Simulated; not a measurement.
Re (diamond, Fd-3m) at seven volumes, DFT-PBEsol with PAW potentials, scaled uniformly. One row is withheld.

| V (Å³/atom) | P (GPa) |
|---|---|
| 19.916 | ? |
| 20.572 | 13.48 |
| 21.229 | 6.22 |
| 21.885 | 0.00 |
| 22.542 | -5.32 |
| 23.199 | -9.88 |
| 23.855 | -13.77 |

Task: Fit the shown pressures and predict the withheld one.

Result: Third-order Birch–Murnaghan: P = (3/2)B₀(x^(7/2) − x^(5/2))[1 + (3/4)(B′ − 4)(x − 1)] with x = (V₀/V)^(2/3). Least squares on the six rows gives V₀ = 21.885 Å³/atom, B₀ = 191.4 GPa, B′ = 4.19. At V = 19.916, x = 1.0649 and P = 21.99 GPa. The run itself gave 21.99 GPa.

The start of the workflow was typed in or built on a structure type; neither database checked (COD, Materials Project) lists it. It is not the phase usual at ambient conditions (space group No. 194). The PBEsol relaxation kept the symmetry of its start. At this level the phase is mechanically unstable. The run is not spin-polarised. Scalar-relativistic: spin–orbit coupling is off unless named, which matters more the heavier the elements.

Potentials: the earlier of the program's two PAW sets. The files were generated under PBE; for other functionals the program regenerates the frozen cores, and for LDA and PBEsol the local potential too.
